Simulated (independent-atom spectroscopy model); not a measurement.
X-ray reflectivity of V / Al₂O₃

Simulated: specular X-ray reflectivity by Parratt recursion with Névot-Croce roughness and Henke factors; no beam divergence or background; θ is the grazing angle of incidence, not 2θ. Photon energy 8047.8 eV; layers from the top.

| layer | density (g/cm³) | thickness (nm) | roughness of its top (nm) |
| --- | --- | --- | --- |
| V | 5.94 | 3.09 | 0.29 |
| Al₂O₃ | 3.95 | substrate | 0.26 |

(θ (°), log₁₀ R): (0.100, -0.02), (0.150, -0.04), (0.200, -0.05), (0.250, -0.08), (0.300, -0.53), (0.350, -1.01), (0.400, -1.28), (0.450, -1.49), (0.500, -1.66), (0.550, -1.81), (0.600, -1.94), (0.650, -2.07), (0.700, -2.20), (0.750, -2.32), (0.800, -2.44), (0.850, -2.56), (0.900, -2.68), (0.950, -2.81), (1.000, -2.93), (1.050, -3.06), (1.100, -3.20), (1.150, -3.33), (1.200, -3.47), (1.250, -3.62), (1.300, -3.76), (1.350, -3.90), (1.400, -4.03), (1.450, -4.15), (1.500, -4.24), (1.550, -4.31), (1.600, -4.34), (1.650, -4.36), (1.700, -4.37), (1.750, -4.37), (1.800, -4.37), (1.850, -4.37), (1.900, -4.38), (1.950, -4.40), (2.000, -4.42), (2.050, -4.45), (2.100, -4.48), (2.150, -4.52), (2.200, -4.57), (2.250, -4.63), (2.300, -4.69), (2.350, -4.76), (2.400, -4.84), (2.450, -4.93), (2.500, -5.02), (2.550, -5.12)

The reflectivity stays below one half from 0.3° on. Away from its ends the grid shows no minima deeper than 0.02 in log₁₀ R, and log₁₀ R is -5.1 at 2.55°.
